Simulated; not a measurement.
## AcB in the WC-type structure

Computed with an electronic-structure code (plane waves, PAW, 600 eV cutoff): PBEsol, scalar-relativistic, no spin polarisation, 10×10×10 k-mesh, Gaussian smearing of 0.05 eV. The datasets are the program's generated set soft_2.

```cif
data_structure
_symmetry_space_group_name_H-M 'P-6m2'
_symmetry_Int_Tables_number 187
_cell_length_a 4.0410
_cell_length_b 4.0410
_cell_length_c 3.3889
_cell_angle_alpha 90.000
_cell_angle_beta 90.000
_cell_angle_gamma 120.000
_cell_volume 47.92
loop_
_atom_site_label
_atom_site_type_symbol
_atom_site_symmetry_multiplicity
_atom_site_Wyckoff_symbol
_atom_site_fract_x
_atom_site_fract_y
_atom_site_fract_z
_atom_site_occupancy
Ac1 Ac 1 a 0.00000 0.00000 0.00000 1
B1 B 1 f 0.66667 0.33333 0.50000 1
```

The structure was built from a prototype; whether the compound forms in it isn't claimed.

Task: Which orbitals carry the states at the Fermi level, and how many states are there?

Result: Within 0.1 eV of it: B 2p 45 %, Ac 6d 36 %, Ac 5f 12 % (shares among the projected shells). The density of states at the Fermi level is about 2.7 states/eV per cell, averaged over 0.3 eV.

Density of states (tetrahedra, averaged over 0.3 eV; states/eV per cell of 2 atoms; energy in eV from the Fermi level; projections on Löwdin-orthogonalised atomic orbitals, summed over sites):

| E | total | Ac 6d | B 2p | Ac 5f | B 2s | Ac 7s |
| --- | --- | --- | --- | --- | --- | --- |
| -6.70 | 0.10 | 0.00 | 0.00 | 0.00 | 0.04 | 0.05 |
| -6.40 | 0.16 | 0.01 | 0.00 | 0.00 | 0.06 | 0.07 |
| -6.10 | 0.23 | 0.02 | 0.01 | 0.01 | 0.09 | 0.08 |
| -5.80 | 0.62 | 0.17 | 0.01 | 0.03 | 0.26 | 0.10 |
| -5.50 | 1.60 | 0.55 | 0.03 | 0.09 | 0.71 | 0.13 |
| -5.20 | 2.69 | 0.84 | 0.04 | 0.15 | 1.25 | 0.17 |
| -4.90 | 0.90 | 0.26 | 0.01 | 0.05 | 0.44 | 0.04 |
| -4.60 | 0.25 | 0.06 | 0.01 | 0.02 | 0.13 | 0.01 |
| -4.30 | 0.06 | 0.01 | 0.00 | 0.01 | 0.03 | 0.00 |
| -4.00 | 0.01 | 0.00 | 0.00 | 0.00 | 0.01 | 0.00 |
| -3.70 | 0.00 | 0.00 | 0.00 | 0.00 | 0.00 | 0.00 |
| -3.40 | 0.00 | 0.00 | 0.00 | 0.00 | 0.00 | 0.00 |
| -3.10 | 0.00 | 0.00 | 0.00 | 0.00 | 0.00 | 0.00 |
| -2.80 | 0.10 | 0.04 | 0.04 | 0.00 | 0.00 | 0.01 |
| -2.50 | 0.28 | 0.13 | 0.12 | 0.01 | 0.01 | 0.01 |
| -2.20 | 0.92 | 0.41 | 0.37 | 0.05 | 0.01 | 0.04 |
| -1.90 | 3.18 | 1.20 | 1.31 | 0.17 | 0.09 | 0.21 |
| -1.60 | 1.49 | 0.56 | 0.62 | 0.10 | 0.03 | 0.10 |
| -1.30 | 1.40 | 0.55 | 0.63 | 0.09 | 0.02 | 0.05 |
| -1.00 | 1.31 | 0.50 | 0.63 | 0.09 | 0.01 | 0.03 |
| -0.70 | 1.21 | 0.43 | 0.60 | 0.11 | 0.01 | 0.02 |
| -0.40 | 1.54 | 0.53 | 0.77 | 0.16 | 0.01 | 0.02 |
| -0.10 | 2.33 | 0.76 | 1.10 | 0.28 | 0.05 | 0.02 |
| 0.20 | 2.85 | 1.10 | 1.21 | 0.29 | 0.05 | 0.05 |
| 0.50 | 2.09 | 0.63 | 1.06 | 0.23 | 0.02 | 0.04 |
| 0.80 | 0.99 | 0.24 | 0.56 | 0.13 | 0.01 | 0.01 |
| 1.10 | 1.20 | 0.44 | 0.55 | 0.15 | 0.01 | 0.01 |
| 1.40 | 0.96 | 0.45 | 0.33 | 0.13 | 0.01 | 0.01 |
| 1.70 | 1.28 | 0.78 | 0.21 | 0.18 | 0.02 | 0.04 |
| 2.00 | 1.41 | 0.88 | 0.17 | 0.20 | 0.04 | 0.05 |
| 2.30 | 1.00 | 0.61 | 0.12 | 0.15 | 0.02 | 0.04 |
| 2.60 | 1.03 | 0.59 | 0.12 | 0.20 | 0.02 | 0.04 |
| 2.90 | 0.94 | 0.49 | 0.10 | 0.26 | 0.02 | 0.04 |
| 3.20 | 1.53 | 0.58 | 0.18 | 0.65 | 0.02 | 0.06 |
| 3.50 | 2.31 | 0.81 | 0.25 | 1.05 | 0.05 | 0.08 |
| 3.80 | 2.00 | 0.72 | 0.12 | 0.99 | 0.06 | 0.04 |
| 4.10 | 2.34 | 0.72 | 0.13 | 1.32 | 0.05 | 0.06 |

No spin–orbit coupling, a notable omission for heavy elements.

Timing: the PBEsol single point behind this (2 atoms in its input) took 14 s (wall time) on 4 threads of Arm Neoverse V2, with a peak memory of 0.58 GiB. Launch command: `dft run input.yaml --threads 4 --pin off --max-ram 4096MiB --backend cpu --events-out ev --progress --plain --runs-dir out`. The host was shared with other jobs. The program was a development build.
